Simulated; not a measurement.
Cs2S in space group P6_3/mmc (No. 194; Cs on 2a, S on 2c, Cs on 2d) under volume change, plane-wave PAW PBEsol, shape and atoms relaxed at each volume.

| V (Å³/atom) | E − E(relaxed) (meV/atom) | P (GPa) | gap on the k-mesh (eV) |
|---|---|---|---|
| 32.904 | 19.5 | 2.13 | 2.30 |
| 33.989 | … | … | … |
| 35.073 | 1.9 | 0.57 | 2.25 |
| 36.158 | 0.0 | 0.00 | 2.21 |
| 37.243 | 1.6 | -0.46 | 2.16 |
| 38.328 | 6.1 | -0.84 | 2.10 |
| 39.412 | … | … | … |

Question: Fill in the missing entries.

Answer: 
- 33.989, E − E(relaxed) (meV/atom): 8.0
- 33.989, P (GPa): 1.27
- 33.989, gap on the k-mesh (eV): 2.28
- 39.412, E − E(relaxed) (meV/atom): 12.7
- 39.412, P (GPa): -1.14
- 39.412, gap on the k-mesh (eV): 2.03

Question: What does a third-order Birch–Murnaghan fit give for V₀, B₀ and B′?

Answer: V₀ = 36.16 Å³/atom, B₀ = 17.1 GPa, B′ = 5.9.

Question: How does the gap respond to pressure near equilibrium?

Answer: dE_g/d ln V ≈ -1.5 eV, so dE_g/dP = −(dE_g/d ln V)/B₀ ≈ 91 meV/GPa (for the gap sampled on this mesh).

The workflow started from an entry of the Crystallography Open Database (COD), which files this formula under 2 space groups. Its standing as an ambient phase is unchecked. The PBEsol relaxation kept the symmetry of its start; whether a distortion lowers the energy is not shown. The volume moved by -31 % from the start of the relaxation. The volume fell by over 15 % from the filed cell, which may lack light atoms or belong to other conditions. Spin–orbit coupling is left out wherever it is not named.

Potentials: the later of the program's two PAW sets.
